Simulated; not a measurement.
Bi:
```
Bi
1.0
    6.74489     0.00000     0.00000
    0.00000     6.74489     0.00000
    0.00000     0.00000    30.00000
Bi
4
Direct
  0.72292   0.50000   0.53484
  0.27708   0.50000   0.53484
  0.50000   0.72292   0.46516
  0.50000   0.27708   0.46516
```
Free-standing layer in the xy plane with vacuum along z and no interaction between images.

Relaxed with r²SCAN+D4. Special points in fractions of this cell's reciprocal vectors: M (0.500, 0.500, 0.000); Γ (0.000, 0.000, 0.000); X (0.000, 0.500, 0.000).

### Question
List the band energies nearest the valence-band maximum at these points for DFT-r²SCAN+D4 with PAW potentials.

### Answer
In eV from the valence-band maximum; about four levels below and three above (degenerate sets whole), none deeper than 8.9 eV; points with the same levels are listed once.

| k | below | above |
|---|---|---|
| M | -1.63 -1.63 -1.03 -0.62 0.00 | 1.61 1.61 2.13 |
| Γ | -1.44 -1.44 -0.93 -0.32 | 2.15 2.79 2.79 |
| X | -1.38 -1.25 -0.67 -0.23 | 1.57 2.15 2.72 |

Space group P-4m2. The layer was typed in or built on a layer type; whether it exists free-standing was not checked. The cell was relaxed with r²SCAN+D4 under the symmetry of its start; its stability against distortions is not shown here. Spin–orbit coupling is left out wherever it is not named.

Potentials: the later of the program's two PAW sets.
